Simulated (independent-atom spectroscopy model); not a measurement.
# X-ray reflectivity of SiO₂ / Si

Model calculation of the specular X-ray reflectivity by Parratt recursion with Névot-Croce roughness and Henke factors; no beam divergence or background; θ is the grazing angle of incidence, not 2θ. Photon energy 8047.8 eV; layers from the top.

| layer | density (g/cm³) | thickness (nm) | roughness of its top (nm) |
| --- | --- | --- | --- |
| SiO₂ | 1.91 | 22.7 | 0.16 |
| Si | 2.33 | substrate | 0.45 |

(θ (°), log₁₀ R): (0.090, -0.01), (0.130, -0.01), (0.170, -0.02), (0.210, -0.08), (0.250, -1.10), (0.290, -1.34), (0.330, -1.97), (0.370, -2.33), (0.410, -2.21), (0.450, -2.33), (0.490, -2.70), (0.530, -3.05), (0.570, -2.96), (0.610, -2.92), (0.650, -3.10), (0.690, -3.46), (0.730, -3.57), (0.770, -3.43), (0.810, -3.44), (0.850, -3.66), (0.890, -3.96), (0.930, -3.94), (0.970, -3.82), (1.010, -3.87), (1.050, -4.11), (1.090, -4.33), (1.130, -4.24), (1.170, -4.15), (1.210, -4.23), (1.250, -4.47), (1.290, -4.61), (1.330, -4.50), (1.370, -4.44), (1.410, -4.55), (1.450, -4.77), (1.490, -4.84), (1.530, -4.73), (1.570, -4.70), (1.610, -4.82), (1.650, -5.02), (1.690, -5.04), (1.730, -4.94), (1.770, -4.94), (1.810, -5.07), (1.850, -5.23), (1.890, -5.22), (1.930, -5.14), (1.970, -5.16), (2.010, -5.30), (2.050, -5.42), (2.090, -5.39), (2.130, -5.33), (2.170, -5.37), (2.210, -5.50), (2.250, -5.59), (2.290, -5.55), (2.330, -5.51), (2.370, -5.56), (2.410, -5.68), (2.450, -5.74)

The reflectivity stays below one half from 0.25° on. Away from its ends the grid shows 11 minima deeper than 0.02 in log₁₀ R, and log₁₀ R is -5.7 at 2.45°.
